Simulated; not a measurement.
Relaxed YOF (space group R-3m):

```yaml
crystal:
  lattice:
    - [3.73767, 2.15794, 12.38231]
    - [-1.86884, 1.07897, 6.19115]
    - [0.00000, -2.15794, 6.19115]
  atoms:
    - { symbol: Y, position: [0.37090, 0.74180, 0.74180] }
    - { symbol: Y, position: [0.87090, 0.74180, 0.74180] }
    - { symbol: Y, position: [0.12910, 0.25820, 0.25820] }
    - { symbol: Y, position: [0.62910, 0.25820, 0.25820] }
    - { symbol: O, position: [0.31060, 0.62120, 0.62120] }
    - { symbol: O, position: [0.81060, 0.62120, 0.62120] }
    - { symbol: O, position: [0.18940, 0.37880, 0.37880] }
    - { symbol: O, position: [0.68940, 0.37880, 0.37880] }
    - { symbol: F, position: [0.06521, 0.13042, 0.13042] }
    - { symbol: F, position: [0.56521, 0.13042, 0.13042] }
    - { symbol: F, position: [0.43479, 0.86958, 0.86958] }
    - { symbol: F, position: [0.93479, 0.86958, 0.86958] }
```

A phonon eigenvector at L = (0.5, 0.0, 0.0) is frozen into this cell: atom i moves by Q times the vector below, so Q is the largest atomic displacement, in Å. The cell is held. (q is in reciprocal vectors of the primitive cell; the cell shown is doubled to hold the pattern.)

```
atom       x       y      z
----  ------  ------  -----
Y1    -0.043   0.074  0.000
Y2     0.043  -0.074  0.000
Y3    -0.043   0.074  0.000
Y4     0.043  -0.074  0.000
O5     0.262  -0.454  0.000
O6    -0.262   0.454  0.000
O7     0.262  -0.454  0.000
O8    -0.262   0.454  0.000
F9     0.500  -0.866  0.000
F10   -0.500   0.866  0.000
F11    0.500  -0.866  0.000
F12   -0.500   0.866  0.000
```

Calculation: LDA (plane waves to 420 eV, PAW, scalar-relativistic). k mesh 5×10×10 (Γ-centred), Fermi-Dirac smearing 0.05 eV. YOF is run without spin polarisation. YOF was relaxed with its symmetry unable to fall.

```csv
Q (Å),−dE/dQ from forces (eV/Å)
-0.100,3.826
-0.083,3.174
-0.067,2.530
-0.050,1.892
-0.033,1.258
-0.017,0.629
0.000,0.000
0.017,-0.629
0.033,-1.258
0.050,-1.892
0.067,-2.530
0.083,-3.174
0.100,-3.826
```

Task: What harmonic wavenumber does the curvature at Q = 0 give?

Result: 326 cm⁻¹. E″ = 37.70 eV/Å², M = Σ mᵢ|uᵢ|² = 96.2 u, ν̃ = 521.5·√(|E″|/M).

(For displaced atoms, the force is minus the slope of the energy, and its curvature is a force constant, which sets phonon frequencies.)
